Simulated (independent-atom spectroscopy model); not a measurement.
**Rb₂CuMoCl₆: electron backscattering and penetration**

Material: Rb₂CuMoCl₆, density 3.524 g/cm³ (from a DFT-relaxed cell). Monte Carlo simulation with 6000 electron tracks, free-atom Dirac elastic cross sections and the Joy-Luo stopping power; no straggling, secondaries or channelling.

Beam tilt 45° from the normal.

| beam (keV) | backscatter coefficient | mean exit energy / beam energy | depth holding 99 % of tracks (nm) | median deposition depth (nm) | radius holding 90 % of exits (nm) |
| --- | --- | --- | --- | --- | --- |
| 2 | 0.39 | 0.70 | 64 | 17 | 38 |
| 30 | 0.40 | 0.74 | 4900 | 1400 | 3100 |
| 50 | 0.41 | 0.73 | 12000 | 3300 | 7300 |

Run: 2.4 s of CPU time on 1 thread of Intel(R) Xeon(R) Processor @ 2.60GHz (shared host), peak memory 0.87 GiB.
